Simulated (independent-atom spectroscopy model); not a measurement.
# X-ray fluorescence of BaLiF₃

Material: BaLiF₃, density 5.268 g/cm³ (from a DFT-relaxed cell). Calculated with the Sherman equation for a thick sample under monochromatic light: primary fluorescence only, ideal detector. Only a fixed set of main lines is modelled (Kα, Kβ; from Sc Lℓ, Lη, Lα, Lβ1-4,6,15, Lγ1-3; from Gd Mα and Mβ, which are rough), and Siegbahn partners within 80 eV are merged at their weighted mean. Lines under 1 keV or 0.3 % are left out.

Conditions: 12 keV photons, incidence 45°, take-off 45° from the surface.

```csv
energy (keV),assignment,relative intensity,depth (μm)
3.954,Ba Lℓ,3.0,3.2
4.331,Ba Lη,1.5,3.9
4.465,"Ba Lα1,2",100.0,4.1
4.827,Ba Lβ1,65.8,4.8
4.897,"Ba Lβ3,4",30.2,4.9
4.994,Ba Lβ6,1.1,5.1
5.157,"Ba Lβ2,15",20.6,5.4
5.531,Ba Lγ1,6.5,2.9
5.804,"Ba Lγ2,3",3.5,2.5
```

The depth is the 1/e sampling depth of each line in this geometry.

No peak is listed for Li, F: its lines are not excited, lie outside the range or fall under the cut.
